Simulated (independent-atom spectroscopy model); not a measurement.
# Neutron scattering length density of Sc₂InNi₂

Material: Sc₂InNi₂, density 6.308 g/cm³ (from a DFT-relaxed cell). Computed from tabulated neutron scattering lengths and cross sections; absorption goes as the wavelength, and magnetic scattering is left out. The compound holds a resonant absorber, so the scattering length and the 1/v rule are uncertain.

Wavelength 1.54 Å.

* Scattering length density: 5.76 × 10⁻⁶ Å⁻²
* Critical q: 0.0170 Å⁻¹
* Absorption coefficient: 2.60 cm⁻¹
* Incoherent coefficient: 0.235 cm⁻¹
* N × coherent cross section (no crystal structure): 0.786 cm⁻¹
* 1/e length, absorption and incoherent: 3.52 mm
* X-ray scattering length density at Cu Kα (rₑNΣf₁, Henke): 47.1 × 10⁻⁶ Å⁻²
